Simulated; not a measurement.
BiF3-type RaMg3

Level of theory: DFT, PBEsol, scalar-relativistic, no spin polarisation; plane waves to 600 eV with PAW datasets, 8×8×8 k-mesh, Gaussian smearing of 0.05 eV; PAW files: the program's generated set soft_2.

```
CELL_PARAMETERS angstrom
0.00000 3.96606 3.96606
3.96606 0.00000 3.96606
3.96606 3.96606 0.00000
ATOMIC_POSITIONS crystal
Ra 0.00000 0.00000 0.00000
Mg 0.50000 0.50000 0.50000
Mg 0.25000 0.25000 0.25000
Mg 0.75000 0.75000 0.75000
```

The start was a prototype's sites filled with these elements, not a measured cell.

The cell above was scaled in volume, its shape and atoms being fixed by the lattice's symmetry. Energies are counted from the cell above.

Cell and atoms are those of this level's equilibrium.

```
V (Å³/atom)  ΔE (meV/atom)  P from the stress (GPa)
     29.945           3.90                     1.07
     30.569           0.90                     0.51
     31.192           0.00                     0.01
     31.816           0.99                    -0.44
     32.440           3.62                    -0.84
```

Problem. Do the energies and the pressures agree? Compare −ΔE/ΔV between neighbouring points (1 meV/Å³ = 0.1602 GPa) with the mean of their pressures.

Solution. 
```
interval (Å³/atom)  −ΔE/ΔV (GPa)  mean P (GPa)
    29.94 to 30.57           0.8           0.8
    30.57 to 31.19           0.2           0.3
    31.19 to 31.82          -0.3          -0.2
    31.82 to 32.44          -0.7          -0.6
```
They differ by 0.04 GPa at most.

Problem. What do the two routes give for V0, B0 and B0′?

Solution. A third-order Birch–Murnaghan fit of the energies: V0 = 31.16 Å³/atom, B0 = 24 GPa, B0′ = 5.2. A polynomial of P in ln V, with B = −dP/d ln V at P = 0: V0 = 31.21 Å³/atom, B0 = 24 GPa, B0′ = 4.8. B0′ isn't converged to its last digit.

B0·V0 = 24.1 GPa × 31.16 Å³ = 4.69 eV/atom sets the scale: near the minimum ΔE ≈ ½ B0 V0 x², with x = V/V0 − 1, and a pressure of 0.24 GPa squeezes the volume by about 1 %. At the ends of the curve: x = −3.9 % predicts 3.6 meV/atom and the run gives 3.9; x = +4.1 % predicts 3.9 meV/atom and the run gives 3.6. The lopsidedness is anharmonic: atoms resist being pushed together more than being pulled apart.

Spin–orbit coupling, which matters for such heavy elements, is left out. The run is a metal.

Time and hardware: 5 of the runs behind this (PBEsol single point; inputs of 4 atoms) needed 3 to 15 s of wall time each (median 3.4 s), on 4 threads (processor not recorded). The program was a development build.
